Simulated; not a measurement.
Given:

CdGa₂Se₄:
```yaml
crystal:
  lattice:
    - [-2.86264, 2.86264, 5.39232]
    - [2.86264, -2.86264, 5.39232]
    - [2.86264, 2.86264, -5.39232]
  atoms:
    - { symbol: Cd, position: [0.00000, 0.00000, 0.00000] }
    - { symbol: Ga, position: [0.25000, 0.75000, 0.50000] }
    - { symbol: Ga, position: [0.50000, 0.50000, 0.00000] }
    - { symbol: Se, position: [0.86279, 0.39538, 0.97845] }
    - { symbol: Se, position: [0.60462, 0.58306, 0.46741] }
    - { symbol: Se, position: [0.41694, 0.88434, 0.02155] }
    - { symbol: Se, position: [0.11566, 0.13721, 0.53259] }
```

This is the PBEsol-relaxed structure. Tensor components refer to the Cartesian frame of this cell.

### Question
All from PBEsol in a plane-wave PAW code, unless another level is named. Predict the band gap.

### Answer
1.37 eV (direct).

### Question
What about the electron effective mass?

### Answer
0.11, 0.11, 0.18 mₑ (principal values).

### Question
What about the hole effective mass, band 2 of 2 at the edge?

### Answer
0.12 along x, 0.64 along z (mₑ).

### Question
What about the valence-band maximum?

### Answer
at Γ.

Space group I-4. The workflow started from a Materials Project entry (that database holds measured and hypothetical structures alike); the Crystallography Open Database files this formula in space group No. 82, but the cells were not matched. Whether it is the stable phase at ambient conditions was not checked. The PBEsol relaxation kept the symmetry of its start; whether a distortion lowers the energy is not shown. Scalar-relativistic: spin–orbit coupling is off unless named, which matters more the heavier the elements.

Potentials: the later of the program's two PAW sets.
